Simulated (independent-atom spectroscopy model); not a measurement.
**Microprobe k-ratios of Sr₂ReNiO₆**

Material: Sr₂ReNiO₆, density 7.04 g/cm³ (from a cell in the Crystallography Open Database). Simulated microprobe data: single-scattering Monte Carlo (8000 tracks, Dirac elastic cross sections, Joy-Luo stopping), k-ratios against notional pure-element standards, absorption on the way out, no fluorescence or Coster-Kronig feeding. H to Be give no line. Absorption of lines under 1 keV comes from tables that are poor there, so their k-ratios are uncertain by tens of per cent; lines near an edge of the matrix are ill-defined too.

Input settings:

```yaml
task: "epma"
elements: ["Sr", "Re", "Ni", "O"]
counts: [2, 1, 1, 6]
density: 7.04   # g/cm^3
beam_energy: 15.0   # keV
take_off_angle: 40   # deg
```

Beam 15 keV at normal incidence, take-off angle 40°.

```
 line  mass share (%)  k-ratio  k / mass fraction  escaping fraction  mean depth (nm)
Sr Lα            34.0    0.298               0.88               0.74              250
Re Mα            36.1    0.308               0.85               0.74              250
Ni Kα            11.4    0.122               1.07               0.98              170
 O Kα            18.6   0.0715               0.38               0.20              270
```

Run: 0.75 s of CPU time on 1 thread of Intel(R) Xeon(R) Processor @ 2.60GHz (shared host), peak memory 0.87 GiB. The time includes the standards where they had not yet been cached.
